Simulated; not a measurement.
**AlC and its competing phases**

These are results of an electronic-structure code, DFT PBE, scalar-relativistic, plane waves, PAW, not measurements. Settings: cutoff 420 eV, Γ-centred meshes spaced at most about 0.3 Å⁻¹, and about 0.25 Å⁻¹ or finer for metals (2π included), Gaussian smearing. No spin polarisation.

Formation energies are uncorrected and refer to the elements' standard structures at the same level.

Temperature and zero-point effects are left out. In AlC F-43m an odd number of electrons in the primitive cell allows no gap without spin; a larger cell or a magnetic state could open one. The reference form of C is held partly by dispersion forces, which this level lacks.

The competitors are the elements and 1 reference phase of this chemical system (from databases or known types: Al4C3), relaxed at the same level; other known phases may be missing.

The candidate was reached from: GaAs type (F-43m).

```
CELL_PARAMETERS angstrom
0.00000 2.32856 2.32856
2.32856 0.00000 2.32856
2.32856 2.32856 0.00000
ATOMIC_POSITIONS crystal
Al 0.00000 0.00000 0.00000
C 0.25000 0.25000 0.25000
```

The lowest competing mixture at this composition:

```json
{"phase": "C", "space group": "-", "source": "element", "share of atoms": "0.1250", "ΔE_f (eV/atom)": "-0.0002"}
{"phase": "Al4C3", "space group": "R-3m (No. 166)", "source": "COD", "share of atoms": "0.8750", "ΔE_f (eV/atom)": "-0.089"}
```

The lowest database cell of C (-0.0002) lies slightly below the reference, hence the non-zero entry.

Q: What are the hull's energy here, the candidate's formation energy and its margin?

A: The hull lies at -0.078 eV/atom, the weighted sum of the last column. The candidate has 0.634 eV/atom, which is 0.71 eV/atom above it. The candidate matches no cell in the subsets of the Crystallography Open Database and the Materials Project at hand. A phase this far over the hull is unlikely to be made. It has the zinc blende type.
